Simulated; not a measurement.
SiRu:
```
CELL_PARAMETERS angstrom
      2.91398     0.00000     0.00000
      0.00000     2.91398     0.00000
      0.00000     0.00000     2.91398
ATOMIC_POSITIONS crystal
  Si 0.50000 0.50000 0.50000
  Ru 0.00000 0.00000 0.00000
```

Relaxed with r²SCAN. Special points in fractions of this cell's reciprocal vectors: Γ (0.000, 0.000, 0.000); X (0.000, 0.500, 0.000); M (0.500, 0.500, 0.000); R (0.500, 0.500, 0.500).

List the band energies nearest the Fermi level at these points for plane-wave PAW r²SCAN.

In eV from the Fermi level; about four levels below and three above (degenerate sets whole), none deeper than 8.9 eV; points with the same levels are listed once.

```json
[
 {"k": "Γ", "below": "-5.49 -5.49 -1.12 -1.12 -1.12", "above": "2.72 2.72 2.72"},
 {"k": "X", "below": "-4.41 -3.68 -3.68 -0.77", "above": "1.20 5.44 9.38 9.38"},
 {"k": "M", "below": "-4.71 -4.71 -2.80 -2.80", "above": "0.68 3.52 4.64"},
 {"k": "R", "below": "-7.72 -7.72 -7.72 -3.18", "above": "0.79 0.79 2.79 2.79 2.79"}
]
```

Space group Pm-3m (CsCl type). The workflow started from a Materials Project entry (that database holds measured and hypothetical structures alike); the Crystallography Open Database copy checked does not list it. Whether it is the stable phase at ambient conditions was not checked. Symmetry was held in the r²SCAN relaxation; its stability against distortions is not shown here. No spin polarisation was allowed. Scalar-relativistic: spin–orbit coupling is off unless named, which matters more the heavier the elements.

Potentials: the earlier of the program's two PAW sets.
